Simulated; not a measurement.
ZrN:
```
CELL_PARAMETERS angstrom
      0.00000     2.29317     2.29317
      2.29317     0.00000     2.29317
      2.29317     2.29317     0.00000
ATOMIC_POSITIONS crystal
  Zr 0.50000 0.50000 0.50000
  N  0.00000 0.00000 0.00000
```

Relaxed with r²SCAN. Special points in fractions of this cell's reciprocal vectors: Γ (0.000, 0.000, 0.000); X (0.500, 0.000, 0.500); U (0.625, 0.250, 0.625); K (0.375, 0.375, 0.750); L (0.500, 0.500, 0.500); W (0.500, 0.250, 0.750).

**Question.** List the band energies nearest the Fermi level at these points for r²SCAN (plane waves, PAW).

**Answer.** In eV from the Fermi level; about four levels below and three above (degenerate sets whole), none deeper than 8.9 eV; … stands for higher levels left out; points with the same levels are listed once.

```json
[
 {"k": "Γ", "below": "-3.04 -3.04 -3.04 -0.41 -0.41 -0.41", "above": "…"},
 {"k": "X", "below": "-4.98 -3.56 -3.55 -3.55", "above": "3.43 4.56 4.56"},
 {"k": "U", "below": "-5.88 -5.15 -4.88 -0.76", "above": "3.47 3.71 5.29"},
 {"k": "L", "below": "-8.08 -6.14 -6.14", "above": "3.10 3.13 3.13"},
 {"k": "W", "below": "-5.87 -5.13 -5.13", "above": "1.02 1.02 4.57"}
]
```

Space group Fm-3m (rock salt). The r²SCAN relaxation kept the symmetry of its start. No spin polarisation was allowed. With an odd number of electrons in the cell and no spin polarisation, the count alone makes it a metal. Scalar-relativistic: spin–orbit coupling is off unless named, which matters more the heavier the elements.

Potentials: the earlier of the program's two PAW sets.
